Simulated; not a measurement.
**From formation energies to a reaction energy: RbNb2P3**

Level of theory: DFT PBE, scalar-relativistic, plane waves, PAW. All cells share a 420 eV cutoff and Γ-centred k meshes spaced at most about 0.3 Å⁻¹ (about 0.25 or finer for metals, 2π included). No spin polarisation.

The zero of energy is the elements' standard structures at the same level; no fitted shifts are applied. The references include black phosphorus.

These are static total energies at zero pressure. The reference form of P is held partly by dispersion forces, which this level lacks.

A trial structure of RbNb2P3 (reached from: NdB2Rh3 type (P6/mmm); relaxed: space group P6/mmm (No. 191), a = 6.826 Å, c = 3.185 Å) has a formation energy of -0.418 eV/atom. At its composition the lowest mixture among the elements and 11 reference phases computed alike (others may be missing) consists of these:

```json
{"phase": "Rb (solid)", "source": "element", "ΔE_f (eV/atom)": "-0.002"}
{"phase": "NbP (I4_1md)", "source": "Materials Project", "ΔE_f (eV/atom)": "-1.039"}
{"phase": "Rb2P3 (Fmmm)", "source": "Materials Project", "ΔE_f (eV/atom)": "-0.465"}
```

The lowest database cell of Rb (-0.002) lies slightly below the reference, hence the non-zero entry.

Q: Write the balanced decomposition and find its energy per atom, per formula unit and per mole of formula units.

A: Balancing Rb, Nb and P gives 3 RbNb2P3 → Rb + 6 NbP + Rb2P3. The left side holds 18 atoms, and the products take 1/18 (Rb), 12/18 (NbP) and 5/18 (Rb2P3) of them. The mixture therefore lies at 1/18 × (-0.002) + 12/18 × (-1.039) + 5/18 × (-0.465) = -0.822 eV/atom. The reaction energy is -0.822 − (-0.418) = -0.404 eV/atom. Times 6 atoms that is -2.424 eV per RbNb2P3, and times 96.485 it is -234 kJ per mole of RbNb2P3. Decomposition is downhill, so the trial structure is unstable against this mixture.
